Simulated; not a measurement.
NaI (rock salt, space group No. 225) under volume change, the unnamed program at the PBE level (PAW), scaled uniformly.

```json
[
 {"V (Å³/atom)": "31.644", "E − E(relaxed) (meV/atom)": "16.1", "P (GPa)": "1.79", "gap on the k-mesh (eV)": "3.84"},
 {"V (Å³/atom)": "32.687", "E − E(relaxed) (meV/atom)": "6.8", "P (GPa)": "1.09", "gap on the k-mesh (eV)": "3.74"},
 {"V (Å³/atom)": "33.731", "E − E(relaxed) (meV/atom)": "1.6", "P (GPa)": "0.50", "gap on the k-mesh (eV)": "3.66"},
 {"V (Å³/atom)": "34.774", "E − E(relaxed) (meV/atom)": "0.0", "P (GPa)": "0.01", "gap on the k-mesh (eV)": "3.58"},
 {"V (Å³/atom)": "35.817", "E − E(relaxed) (meV/atom)": "1.3", "P (GPa)": "-0.41", "gap on the k-mesh (eV)": "3.50"},
 {"V (Å³/atom)": "36.860", "E − E(relaxed) (meV/atom)": "5.2", "P (GPa)": "-0.76", "gap on the k-mesh (eV)": "3.44"},
 {"V (Å³/atom)": "37.903", "E − E(relaxed) (meV/atom)": "11.2", "P (GPa)": "-1.06", "gap on the k-mesh (eV)": "3.37"}
]
```

Task: What does a third-order Birch–Murnaghan fit give for V₀, B₀ and B′?

Result: V₀ = 34.79 Å³/atom, B₀ = 15.1 GPa, B′ = 4.7.

Task: How does the gap respond to pressure near equilibrium?

Result: dE_g/d ln V ≈ -2.6 eV, so dE_g/dP = −(dE_g/d ln V)/B₀ ≈ 170 meV/GPa (for the gap sampled on this mesh).

Space group Fm-3m (rock salt). Symmetry was held in the PBE relaxation; phonons on a q-mesh show no instability. Scalar-relativistic: spin–orbit coupling is off unless named, which matters more the heavier the elements.

Potentials: the later of the program's two PAW sets.
